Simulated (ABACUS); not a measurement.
## Checks by hand on Ag (Fm-3m, 1 atom in the cell; from Materials Project mp-124)

```cif
data_Ag4
_chemical_formula_sum 'Ag4'
_space_group_name_H-M_alt 'Fm-3m'
_space_group_IT_number 225
_space_group_name_Hall '-F 4 2 3'
_cell_length_a 4.10436
_cell_length_b 4.10436
_cell_length_c 4.10436
_cell_angle_alpha 90.000
_cell_angle_beta 90.000
_cell_angle_gamma 90.000
loop_
_atom_site_label
_atom_site_type_symbol
_atom_site_symmetry_multiplicity
_atom_site_Wyckoff_symbol
_atom_site_fract_x
_atom_site_fract_y
_atom_site_fract_z
_atom_site_occupancy
Ag1 Ag 4 a 0.00000 0.00000 0.00000 1
```
(The calculation used a cell of 1 atom; values per cell refer to that cell.)

Computed with PBE, numerical atomic orbitals TZP (confined pseudo-atomic orbitals with Gaussian additions; energy shift 0.01 Ry), PseudoDojo 0.5 standard norm-conserving PBE (tails mended) pseudopotentials in ABACUS 3.10.1.

Main settings: basis = TZP numerical atomic orbitals, energy shift 0.01 Ry; KPT = Gamma 18 18 18 0 0 0; basis_type = lcao; dft_functional = PBE; ecutwfc = 100 Ry; smearing_method = fd; smearing_sigma = 0.00999582 Ry; potentials = PseudoDojo 0.5 standard norm-conserving PBE (tails mended).

The atom-centred basis is finite, which shifts total energies and pressures against plane waves. The structure comes from a collection of computed structures, made at another level of theory; the collection holds predicted forms beside known ones.

With Fermi-Dirac occupations of width kT = 0.1360 eV the run gave E = -4218.1718 eV and F = E − TS = -4218.1863 eV for the cell.

Question: Extrapolate the energy to zero width, and estimate the density of states at the Fermi level.

Answer: TS = E − F = 0.0145 eV. To second order in the width E rises and F falls by the same amount, so E(0) ≈ (E + F)/2 = -4218.1791 eV. The Sommerfeld expansion gives TS = (π²/3) g (kT)², so g ≈ 3 × 0.0145/(π² × 0.1360²) = 0.24 states/eV for the cell, 0.24 an atom (both spins). This g is a mean over a few kT around the Fermi level on this mesh. It implies a bare coefficient γ = (π²/3) k_B² g = 2.357 × 0.24 = 0.6 mJ/(mol K²) for a mole of atoms, without any enhancement by phonons or spin fluctuations.

The atomic orbitals were generated for these runs; they are not ABACUS's published sets and were checked against plane waves on a few crystals only.

“Tails mended”: in these copies of the files the far tail of each local potential was reset to the Coulomb form.
